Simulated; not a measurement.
Ag2Rh:
```
Ag2Rh
1.0
    4.67282     0.00000     0.00000
   -2.33641     4.04678     0.00000
    0.00000     0.00000    26.00000
Ag Rh
2 1
Cartesian
  0.00000   2.69785  13.00000
  2.33641   1.34893  13.00000
  0.00000   0.00000  13.00000
```
The run is spin-polarised; directions of the spins, atom by atom: 0 0 ↑.
Free-standing layer in the xy plane with vacuum along z and no interaction between images.

Relaxed with r²SCAN+D4.

Task: All from r²SCAN+D4 (plane waves, PAW), unless another level is named. Give the electronic character.

Result: metallic.

Task: Give the work function.

Result: 4.86 eV.

Space group P6/mmm. The layer was typed in or built on a layer type; whether it exists free-standing was not checked. It is flat by the symmetry kept. The cell was relaxed with r²SCAN+D4 under the symmetry of its start; its stability against distortions is not shown here. The final state is ferromagnetic, the only order run, not a proven ground state. Other orbital occupations within this spin state were not tried. The pairwise dispersion correction was not fitted to metals.

Potentials: the later of the program's two PAW sets.
